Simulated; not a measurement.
Zr₃N₄ (space group Fd-3m)

```xyz
14
Lattice="0.0000 4.5415 4.5415 4.5415 0.0000 4.5415 4.5415 4.5415 0.0000" Properties=species:S:1:pos:R:3 pbc="T T T"
Zr     3.4061     3.4061     1.1354
Zr     3.4061     1.1354     3.4061
Zr     1.1354     1.1354     1.1354
Zr     1.1354     3.4061     3.4061
Zr     6.8123     6.8123     6.8123
Zr     4.5415     4.5415     4.5415
N      5.7490     5.7490     3.3340
N      5.6048     8.0198     5.6048
N      3.3340     3.3340     3.3340
N      8.0198     5.6048     5.6048
N      5.7490     3.3340     5.7490
N      5.6048     5.6048     8.0198
N      3.3340     5.7490     5.7490
N      8.0198     8.0198     8.0198
```

E(V) scan at fixed shape, V₀ the volume above. The atoms relax within the cell's symmetry.

Computed with PBEsol (plane waves to 420 eV, PAW, scalar-relativistic). k mesh 5×5×5 (Γ-centred), Fermi-Dirac smearing 0.05 eV. The energy includes the smearing's −TS. Stress and pressure are positive under compression. This structure of Zr3N4 comes from the Materials Project and wasn't matched to a measured cell, so whether it has been observed is unchecked; the measured ambient cells at hand have space group No. 220. Zr3N4 is run without spin polarisation. Zr3N4 was relaxed with its symmetry unable to fall. ΔE is measured from the relaxed starting cell.

```
V (Å³/atom)  ΔE (meV/atom)
-----------  -------------
12.579                36.1
12.739                22.6
12.900                12.5
13.060                 5.4
13.221                 1.3
13.382                 0.0
13.542                 1.2
13.703                 5.0
13.863            withheld
14.024                19.2
14.184                29.5
```

Q: Fit a third-order Birch-Murnaghan form (E₀, V₀, B₀, B₀′ free) to the given rows and predict ΔE at V = 13.863.

A: Least squares on the 10 given rows: ΔE = E₀ + (9V₀B₀/16)·y²·[2 + (B₀′ − 4)y], y = (V₀/V)^(2/3) − 1, with V₀ = 13.382 Å³/atom, B₀ = 216.8 GPa (160.2 GPa = 1 eV/Å³; the term in eV is multiplied by 1000), B₀′ = 3.97, E₀ = -0.03 meV/atom; root-mean-square residual 0.03 meV/atom. At 13.863 the fit gives 11.0 meV/atom; the calculation gives 11.0 meV/atom, the same to the digits shown. For the pressure the fit gives -7.1 GPa against the computed -7.1 GPa.

(A scan under strain: stresses follow from slopes of the energy per volume, elastic moduli from its curvatures.)
